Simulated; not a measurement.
The relaxed structure here is a generated cell of InSb: the first start was made by placing the elements on the sites of a structure type, and the end was not matched to a known phase here, so it may be hypothetical. Known forms of InSb include space group No. 216.

A relaxed structure of InSb. Space group P6₃mc (No. 186), wurtzite type. These are PBE (plane waves to 420 eV, PAW, scalar-relativistic) values and carry that method's errors.

```cif
data_In2Sb2
_chemical_formula_sum 'In2 Sb2'
_space_group_name_H-M_alt 'P 1'
_space_group_IT_number 1
_cell_length_a 4.68031
_cell_length_b 4.68031
_cell_length_c 7.70033
_cell_angle_alpha 90.000
_cell_angle_beta 90.000
_cell_angle_gamma 120.000
loop_
_space_group_symop_operation_xyz
  'x, y, z'
loop_
_atom_site_label
_atom_site_type_symbol
_atom_site_fract_x
_atom_site_fract_y
_atom_site_fract_z
_atom_site_occupancy
In1 In 0.66667 0.33333 0.99970 1
In2 In 0.33333 0.66667 0.49970 1
Sb1 Sb 0.66667 0.33333 0.62550 1
Sb2 Sb 0.33333 0.66667 0.12550 1
```

| Property | Result |
|---|---|
| Volume per atom | 36.52 Å³ |
| Density | 5.38 g/cm³ |
| Shortest distances | In–Sb 2.87 Å |
| k-mesh | 12×12×6 |

No spin polarisation in the result.

The run could not lose the symmetry of its start, so the end can be a saddle point.
